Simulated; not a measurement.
## Settings compared: MnCl2

Run with:

```bash
dft run input.yaml --threads 1 --pin off --max-ram 2560MiB --backend cpu --events-out ev --progress --plain --runs-dir out
```

The input file (plane waves):

```yaml
crystal:
  lattice:
    - [6.09988521, 0.0, 0.0]
    - [0.0, 6.09988521, 0.0]
    - [0.0, 0.0, 4.00976977]
  atoms:
    - { symbol: Mn, position: [0.0, 0.0, 0.0], spin: 4.5 }
    - { symbol: Mn, position: [0.5, 0.5, 0.5], spin: -4.5 }
    - { symbol: Cl, position: [0.304, 0.304, 0.0] }
    - { symbol: Cl, position: [0.696, 0.696, 0.0] }
    - { symbol: Cl, position: [0.804, 0.196, 0.5] }
    - { symbol: Cl, position: [0.196, 0.804, 0.5] }
kpoints:
  mp_grid: { grid: [3, 3, 5], shift: [0, 0, 0] }
magnetization:
  spin_polarized: true
scf:
  occupations: { method: fermi_dirac, width: 0.0728 }
hamiltonian:
  pseudopotentials: { kind: paw }
  xc: pbe
  hubbard:
    projectors: all-electron-ortho-atomic
    sites: [{ species: Mn, l: d, u_eff: 3.67 }]
basis:
  ecutwfc: 420
output:
  forces: true
  stress: true
  eigenvalues: true
  write_density: true
  write_potential: true
  elf: true
  volumetric_format: npy
relax:
  max_steps: 40
  cell: {}
```

Origin of the cell: a known structure type with other elements, at an estimated volume, so it need not be a known compound.

Output of this run (shortened):

```
Mn: projections on atomic orbitals take those of the free atom [Ne] 3s2 3p6 3d5 4s2, of charge +0.00 (hamiltonian.pseudopotentials.projection_atoms); the dataset's partial waves leave at most […]
Cl: projections on atomic orbitals take those of the free atom [Ne] 3s2 3p5, of charge +0.00 (hamiltonian.pseudopotentials.projection_atoms); the dataset's partial waves leave at most 2.1e-7 […]
Pseudopotentials: kind: paw
Pseudopotential: Mn, paw, valence charge 15, recommended cutoff 420 eV (normal), Mn.paw
Pseudopotential: Cl, paw, valence charge 7, recommended cutoff 420 eV (normal), Cl.paw
Functional definition: PBE
  exchange = pbe_x(kappa = kappa, mu = beta*pi^2/3)
  correlation = pbe_c(beta = beta)
Crystal: 6 atoms, lattice volume = 149.198 Å³
Basis set: ecut = 420 eV, 2937 PW (Γ), exchange–correlation on 90×90×54 points (8 copies of the dense FFT grid, shifted against one another)
Bands: 41, of which v1, the nominal top of the filled ones, is band 29 counted from 1 (28 counted from 0)
Symmetry: 8 space group operations
[… 9 lines left out …]
Starting moments: Σ|m| = 9 μB on 2 of 6 sites
Starting magnetic order: altermagnet, d-wave, planar spin-momentum locking; spin-degenerate planes through Γ normal to [0 1 0], [1 0 0] of the run's lattice
Functional: x = pbe(κ = 0.804, μ = 0.219515), c = pbe(β = 0.066725)
SCF iter   1: F=—  HF=-12131.451945 eV  Δρ=2.11e-1  dr2=2.57e2  dr2_m=1.36e1  M=0.000 μB ∫|m|=3.870 μB  defer=8
SCF iter   2: F=—  HF=-12121.917905 eV  Δρ=6.37e-2  dr2=8.01e0  dr2_m=2.43e0  M=-0.000 μB ∫|m|=9.641 μB  defer=56
SCF iter   3: F=—  HF=-12120.409384 eV  Δρ=2.67e-2  dr2=2.59e0  dr2_m=7.95e-2  M=-0.000 μB ∫|m|=9.780 μB  defer=96
SCF iter   4: F=—  HF=-12120.171786 eV  Δρ=9.21e-3  dr2=1.60e-1  dr2_m=8.04e-2  M=-0.000 μB ∫|m|=9.774 μB  defer=122
SCF iter   5: F=—  HF=-12120.505311 eV  Δρ=7.22e-3  dr2=8.10e-2  dr2_m=5.26e-2  M=-0.000 μB ∫|m|=9.780 μB  defer=122
[… 3 lines left out …]
SCF iter   9: F=—  HF=-12120.868041 eV  Δρ=3.58e-5  dr2=1.20e-5  dr2_m=1.78e-8  M=0.000 μB ∫|m|=9.794 μB  defer=112
SCF iter  10: F=—  HF=-12120.868062 eV  Δρ=1.46e-5  dr2=6.21e-7  dr2_m=7.88e-8  M=-0.000 μB ∫|m|=9.794 μB  defer=112
SCF iter  11: F=-12120.868063 eV  HF=-12120.868063 eV  Δρ=2.45e-6  dr2=4.09e-8  dr2_m=1.24e-9  M=-0.000 μB ∫|m|=9.794 μB
SCF iter  12: F=-12120.868063 eV  HF=-12120.868063 eV  Δρ=9.01e-7  dr2=4.11e-9  dr2_m=2.28e-10  M=-0.000 μB ∫|m|=9.794 μB
SCF iter  13: F=-12120.868063 eV  HF=-12120.868063 eV  Δρ=1.75e-7  dr2=1.77e-10  dr2_m=2.70e-12  M=-0.000 μB ∫|m|=9.794 μB
relax step   1: F+E_penalty+E_count = -12120.868063 eV  Δ(F+E_penalty+E_count) = +0.000e0 eV  max|allowed force component| = 4.353e-2 eV/Å  Δτ_max = 0.0000 Å  P = -2.075 GPa  Ω = 149.198 Å³ […]
relax step   2: F+E_penalty+E_count = -12120.935173 eV  Δ(F+E_penalty+E_count) = -6.711e-2 eV  max|allowed force component| = 6.385e-2 eV/Å  Δτ_max = 0.0180 Å  P = -0.154 GPa  Ω = 142.247 Å³ […]
relax step   3: F+E_penalty+E_count = -12120.940400 eV  Δ(F+E_penalty+E_count) = -5.227e-3 eV  max|allowed force component| = 2.226e-2 eV/Å  Δτ_max = 0.0113 Å  P = +0.186 GPa  Ω = 141.588 Å³ […]
relax step   4: F+E_penalty+E_count = -12120.943252 eV  Δ(F+E_penalty+E_count) = -2.852e-3 eV  max|allowed force component| = 3.180e-3 eV/Å  Δτ_max = 0.0079 Å  P = +0.171 GPa  Ω = 142.118 Å³ […]
relax step   5: F+E_penalty+E_count = -12120.943656 eV  Δ(F+E_penalty+E_count) = -4.042e-4 eV  max|allowed force component| = 1.653e-3 eV/Å  Δτ_max = 0.0031 Å  P = +0.011 GPa  Ω = 142.801 Å³ […]
relax step   6: F+E_penalty+E_count = -12120.942680 eV  Δ(F+E_penalty+E_count) = +9.755e-4 eV  max|allowed force component| = 1.619e-3 eV/Å  Δτ_max = 0.0000 Å  P = +0.014 GPa  Ω = 142.801 Å³  stress off target by 1.61e-2 GPa […]
SCF 1 converged in 11 iterations: F = -12120.942680 eV  dr2 = 4.67e-8
a single-point calculation of the run's input, under the relaxation's own `scf.mixing.negative_modes` where the relaxation goes by `scf.lower_state_search: light` itself or types `scf.max_ite […]
SCF converged after 7 iterations
Magnetization: 0.0000 μB (29.0000 up, 29.0000 down)
Absolute magnetization: 9.7597 μB (∫|ρ↑−ρ↓|, with the PAW one-centre terms)
Spin contamination: 4.9876 ħ² per cell (⟨S²⟩ above its minimum at these occupations)
Per-site moments (μB) at R_I (Å): [(4.491003, 1.051937), (-4.491039, 1.051953), (-0.018440, 1.051953), (-0.018440, 1.051953), (0.018447, 1.051937), (0.018447, 1.051937)]
Free energy (F): -12120.942680 eV
Harris-Foulkes:  -12120.942680 eV  (|F-HF|=7.28e-12)
Internal energy: -12120.942680 eV  (E = F + TS)
E sigma→0 (E₀):  -12120.942680 eV
Fermi energy:    5.435141 eV
--- Per-component energies (eV) ---
  E_band       = -864.558020
  E_kinetic    = 1236.512933
  E_local      = -6776.923675  (includes V_loc(G=0)·N_el)
  E_nonlocal   = 622.769946
  E_hartree    = 2723.496802
  E_xc         = -647.204710
  E_vxc        = -767.357045  (∫ρ·V_xc dr)
  E_hubbard    = 0.870043  (on-site DFT+U / exact-exchange correction)
  E_vhub       = -17.424883  (the Hubbard potential's part of the band-sum identity)
  E_paw        = -5253.621384  (= ΣΔE_a)
  E_vpaw       = -609.129323  (= ΣTr[D̂ρ^β])
  E_aug_tail   = 0.000337  (compensation charges beyond the density's cutoff)
  E_ewald      = -4026.842971
  E_smearing   = -0.000000  (= −TS)
  Σ components = -12120.942680   (vs F -12120.942680, Δ=0.00e0)
--- Forces (eV/Å), atoms counted from 1 ---
  atom   1  Mn     0.000000     0.000000     0.000000
  atom   2  Mn    -0.000000    -0.000000     0.000000
  atom   3  Cl     0.001619     0.001619     0.000000
  atom   4  Cl    -0.001619    -0.001619    -0.000000
  atom   5  Cl     0.001232    -0.001232     0.000000
  atom   6  Cl    -0.001232     0.001232    -0.000000
  max |Σ_I F_I| component: 8.67e-19 eV/Å
--- Stress (GPa, compression-positive) ---
        0.016000      -0.000139       0.000000
       -0.000139       0.016000       0.000000
        0.000000       0.000000       0.008714
  P = ⅓ Tr σ = 0.0136 GPa (0.136 kbar)
--- Relaxed structure (5 steps of the walk, 5 accepted, 1 SCFs on fresh bases) ---
  F+E_penalty+E_count = -12120.942680 eV   max|allowed force component| = 1.619e-3 eV/Å   (the final SCF, on the basis selected at the relaxed cell)
  cell:  # Å, volume = 142.8006 Å³
    - [6.115988, 5.718e-6, 0.0]
    - [5.718e-6, 6.115988, 0.0]
    - [0.0, 0.0, 3.817656]
  atoms:
    - { symbol: Mn, position: [0.0, 0.0, 0.0] }
    - { symbol: Mn, position: [0.5, 0.5, 0.500000] }
    - { symbol: Cl, position: [0.304481, 0.304481, 0.0] }
    - { symbol: Cl, position: [0.695519, 0.695519, 0.0] }
    - { symbol: Cl, position: [0.804488, 0.195512, 0.500000] }
    - { symbol: Cl, position: [0.195512, 0.804488, 0.500000] }
```

The same input was run again with these changes:

1. `kpoints.mp_grid.grid` [3, 3, 5] → [1, 1, 2]; `hamiltonian.xc` pbe → rpbe
2. `scf.algorithm` default → density_mixing
3. `basis.ecutwfc` 420 → "58.8 Ry"
4. `magnetization` { spin_polarized: true } → { spin_polarized: true, initial_magnetization: 15 }; `scf.max_iter` default → 75; typed moments: Mn1 4.5, Mn2 -4.5

```
 run        end  SCF iterations  volume (Å³/atom)  max force component (eV/Å)  moment (μB)  ΔE(σ→0) (meV/atom)
base  converged              53             23.80                       0.002         0.00                   0
   1  converged              44             24.89                       0.001         0.00                   –
   2  converged              53             23.80                       0.002         0.00                0.00
   3  converged              51             23.80                       0.002         0.00               -1.96
   4  converged              53             23.80                       0.002         0.00                0.00
```

Energies are compared only where functional, datasets, charge and starting cell are the same.

Not properties of the system: run 1 (too coarse or loose: `kpoints.mp_grid.grid` = [1, 1, 2]).

Caveats of the base run: one start, so the magnetic state may not be the lowest; the end state was compared with a single point and may differ; the relaxation held the start's symmetry, so the end may be a saddle point.


The base run ran for 86 s on 1 thread of Intel(R) Xeon(R) Platinum 8488C (Sapphire Rapids), on a shared host, peak memory 0.59 GiB, from the program's own first density.
